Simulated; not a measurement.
The cell of GaIr is invented: random cell by space group and Wyckoff sites (P6/mmm, No. 191). The dimensions are guesses.

```
Ga Ir
1.0
     3.87351    0.00000    0.00000
    -1.93675    3.35456    0.00000
     0.00000    0.00000    4.56082
Ga Ir
2 2
Direct
  0.33333 0.66667 0.00000
  0.66667 0.33333 0.00000
  0.33333 0.66667 0.50000
  0.66667 0.33333 0.50000
```

The calculation used DFT PBE, scalar-relativistic, plane waves, PAW. Cutoff 420 eV, Gaussian smearing, Γ-centred meshes. Cell and atoms relax first on a coarse mesh and then on a finer one. In between, the cell is made exact in the group found at 0.06 Å. In metals the finer mesh still leaves noise of several meV/atom or more. The steps can't lower the symmetry of their start.

A guess keeps its type if space group and coordination stay and the shape of the cell changes little (axis ratios within about 15 %, angles within 6°); the volume may change.

Question: Does it keep its structure type, or change into something else?

Answer: It keeps its type. The symmetry stays P6/mmm (No. 191). The volume per atom grows by 43.5 %, from 14.8 to 21.3 Å³. The shortest distance goes from 2.24 Å (Ga–Ga and Ir–Ir) to 2.44 Å (Ga–Ir). The ratio c/a of the conventional cell changes by a factor of 0.92. Counting neighbours within 15 % of an atom's shortest distance, the start has Ga 5, Ir 5 and the end Ga 5, Ir 5.

The last run used a 12×12×10 mesh (in the run's order of axes) for its 4-atom cell and Gaussian smearing of 0.10 eV. These runs have no spin–orbit coupling, which can matter for Ir. Symmetry constrained the relaxation, so the result can be a saddle point.

Wall-clock times with 4 atoms in the input, where recorded: PBE single point (2 runs), 1.4 to 8.2 s each; PBE cell relaxation (2 runs), 16 to 45 s each. They ran on one thread of AMD EPYC 9R14 (Zen 4). Launch command: `dft run input.yaml --threads 1 --pin off --max-ram 2560MiB --backend cpu --events-out ev --progress --plain --runs-dir out`. The times give a sense of scale, and aren't a controlled comparison. The hosts were shared with other jobs. The program was a development build.
